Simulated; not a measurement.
CmSb in the NiAs-type structure

Method: PBE+U (U_eff = 4 eV on Cm 5f), scalar-relativistic; collinear spin; PAW, 420 eV, Γ-centred 8×8×4 mesh, 0.05 eV Gaussian smearing. The datasets are the program's generated set soft_2.

```cif
data_structure
_symmetry_space_group_name_H-M 'P 1'
_symmetry_Int_Tables_number 1
_cell_length_a 4.4531
_cell_length_b 4.4531
_cell_length_c 7.6610
_cell_angle_alpha 90.000
_cell_angle_beta 90.000
_cell_angle_gamma 120.000
_cell_volume 131.56
loop_
_atom_site_label
_atom_site_type_symbol
_atom_site_fract_x
_atom_site_fract_y
_atom_site_fract_z
_atom_site_occupancy
Cm1 Cm 0.00000 0.00000 0.00000 1
Cm2 Cm 0.00000 0.00000 0.50000 1
Sb1 Sb 0.33333 0.66667 0.25000 1
Sb2 Sb 0.66667 0.33333 0.75000 1
```

This is a trial structure: such lanthanide and actinide compounds mostly take the rock-salt structure.

The geometry is fixed. Moments are started on Cm in several ways. Signs follow the order of those atoms. q is the propagation vector of an order in a doubled cell, in units of this cell's reciprocal vectors; doubled cells take an equivalent mesh or are counted from a ferromagnetic run in the same cell, unless said otherwise. Energies count from the first row, the state in which the cell was relaxed.

The starts:
- ferromagnetic
- no spin polarisation
- antiferromagnetic in the cell, signs +-
- antiparallel, q = (0, 0, 1/2), signs ++--
- antiparallel, q = (0, 1/2, 0), signs ++--

(1) Which start ends lowest?

Answer:

(1) Lowest: ferromagnetic, though «antiparallel, q = (0, 0, 1/2), signs ++--» lies within 0.6 meV/atom, too near to part.

```tsv
start	largest typed moment (μB)	ΔE (meV/atom)	gap on the mesh (eV)	P (GPa)	final spin moments (μB)
ferromagnetic	7.65*	0.0	metal	0.0	Cm 6.96; Sb -0.13
no spin polarisation	0.00	3177.4	metal	0.6	none
antiferromagnetic in the cell, signs +-	7.00*	6.4	metal	0.3	Cm 6.98, -6.98
antiparallel, q = (0, 0, 1/2), signs ++--	7.00*	0.6	metal	0.1	Cm 6.98, -6.98; Sb -0.12, 0.12
antiparallel, q = (0, 1/2, 0), signs ++--	7.00*	3.7	metal	0.2	Cm 6.97, -6.97
```

A star marks runs that didn't start from the typed moments alone: they went on from the state of an earlier run.

The program noted a lower state or an instability beside: antiferromagnetic in the cell, signs +-; antiparallel, q = (0, 1/2, 0), signs ++--. The lower rows of the table may be what it saw.

The row without spin polarisation prices the pairing of the open shell's electrons, in one of several fillings that the shell can take under U, not a magnetic ordering energy.

Only orders that fit these small cells were tried, so the real crystal's order may be another.

Hund's first rule gives Cm³⁺ with 7 f electrons 7 unpaired spins, a spin moment of 7 μB; the run has 6.96 μB on Cm (atomic spheres) and 7.06 f electrons on orthogonalised orbitals. The moment is close to the ion's, so in this run the shell is localised and nearly fully polarised.

Scalar-relativistic only: spin–orbit splittings of the heavy atoms' levels are missing. Site moments are of spin, integrated over atomic spheres.

A lower state of the open shells can't be excluded.

Cost: 7 of the runs behind this (inputs of 4 to 8 atoms) needed 25 s to 2.5 min of wall time each (median 93 s), on 2 threads (processor not recorded). Of these: PBE+U single point (5 runs, 4 to 8 atoms), 25 s to 2 min each; PBE+U fixed-volume relaxation (4 atoms), 2.1 min. The times give a sense of scale, and aren't a controlled comparison. The program was a development build.
